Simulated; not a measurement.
The relaxed structure here is a generated cell of GaSb: the first start was made by placing the elements on the sites of a structure type, and the end was not matched to a known phase here, so it may be hypothetical. Known forms of GaSb include space group No. 216.

The end point of a relaxation of GaSb. Space group R-3m (No. 166). Calculation: PBEsol (plane waves to 420 eV, PAW, scalar-relativistic).

```cif
data_Ga4Sb4
_chemical_formula_sum 'Sb4 Ga4'
_space_group_name_H-M_alt 'P 1'
_space_group_IT_number 1
_cell_length_a 8.76183
_cell_length_b 8.76183
_cell_length_c 8.76183
_cell_angle_alpha 33.848
_cell_angle_beta 33.848
_cell_angle_gamma 33.848
loop_
_space_group_symop_operation_xyz
  'x, y, z'
loop_
_atom_site_label
_atom_site_type_symbol
_atom_site_fract_x
_atom_site_fract_y
_atom_site_fract_z
_atom_site_occupancy
Sb1 Sb 0.16569 0.16569 0.16569 1
Sb2 Sb 0.71063 0.71063 0.71063 1
Sb3 Sb 0.83431 0.83431 0.83431 1
Sb4 Sb 0.28937 0.28937 0.28937 1
Ga1 Ga 0.05193 0.05193 0.05193 1
Ga2 Ga 0.58167 0.58167 0.58167 1
Ga3 Ga 0.41833 0.41833 0.41833 1
Ga4 Ga 0.94807 0.94807 0.94807 1
```

```yaml
volume_per_atom: 23.25 Å³
band_gap: zero (metallic)
Density of states at the Fermi level: about 0.50 states/eV/atom (0.05 eV Fermi–Dirac broadening, 11×11×11 k-mesh)
shortest_distances: Ga–Ga 2.57 Å; Ga–Sb 2.82 Å; Sb–Sb 2.95 Å
k-mesh: 11×11×11
```

Band energies at high-symmetry points (eV from the Fermi level; labels of this space group; no spin-orbit coupling), from −5 eV up to 4.5 eV:

```csv
point,energies
Γ,-4.89 -3.77 -3.49 -3.49 -2.25 -2.19 -2.19 -2.12 -2.12 -2.06 -1.38 -1.38 -1.14 -0.45 0.34 0.34 1.31 2.01 2.01 2.37
T,-4.03 -3.51 -3.51 -2.84 -2.64 -2.59 -2.59 -1.57 -1.57 -0.90 -0.90 -0.51 -0.38 -0.38 1.43 1.64 1.64 2.49 3.09 3.60
H2,-4.20 -3.46 -1.77 -1.27 -1.26 -0.88 -0.05 0.10 0.30 0.36 1.81 1.94 2.55 2.55 3.69 4.34
H0,-4.20 -3.46 -1.77 -1.27 -1.26 -0.88 -0.05 0.10 0.30 0.36 1.81 1.94 2.55 2.55 3.69 4.34
L,-4.89 -4.55 -4.23 -2.10 -1.92 -1.50 -1.22 -1.06 0.30 0.95 2.06 2.07 2.39 2.98 3.09 3.37 3.70 4.15
S0,-4.30 -2.88 -2.40 -1.32 -0.79 -0.74 -0.11 -0.09 0.21 0.38 1.54 1.88 2.90 2.91 3.39 3.96
S2,-4.30 -2.88 -2.40 -1.32 -0.79 -0.74 -0.11 -0.09 0.21 0.38 1.54 1.88 2.90 2.91 3.39 3.96
F,-4.96 -4.04 -3.83 -3.07 -2.82 -2.62 -2.20 1.14 1.48 1.93 2.06 2.42 2.45 2.85 3.55 3.65 3.69 3.88 3.93
```

No spin polarisation in the result.

The run could not lose the symmetry of its start, so the end can be a saddle point.

It was reached from a disturbed copy of a Fd-3m (No. 227) cell (AFLOW prototype AB_cF16_227_a_b (B32, as in NaTl)), against which it lies -0.05 eV/atom.
